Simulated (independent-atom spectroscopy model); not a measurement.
**Electron backscattering and penetration of KFeS₂**

Material: KFeS₂, density 2.662 g/cm³ (from a cell in the Crystallography Open Database). Simulated by single-scattering Monte Carlo in a thick homogeneous target (6000 tracks per energy, so values carry statistical noise): Dirac partial-wave elastic cross sections of free atoms and continuous slowing down by the Joy-Luo formula, without straggling or secondary electrons. Tracks are followed down to 3 % of the beam energy or 100 eV, whichever is larger.

Input settings:

```yaml
task: "sem"
elements: ["K", "Fe", "S"]
counts: [1, 1, 2]
density: 2.662   # g/cm^3
beam_energy: [5, 20, 50]   # keV
tilt: 30   # deg
```

Beam tilt 30° from the normal.

```csv
beam (keV),backscatter coefficient,mean exit energy / beam energy,depth holding 99 % of tracks (nm),median deposition depth (nm),radius holding 90 % of exits (nm)
5,0.29,0.68,320,100,200
20,0.27,0.67,3200,1000,2000
50,0.26,0.66,16000,5000,9900
```

Run: 2.4 s of CPU time on 1 thread of Intel(R) Xeon(R) Processor @ 2.60GHz (shared host), peak memory 0.87 GiB.
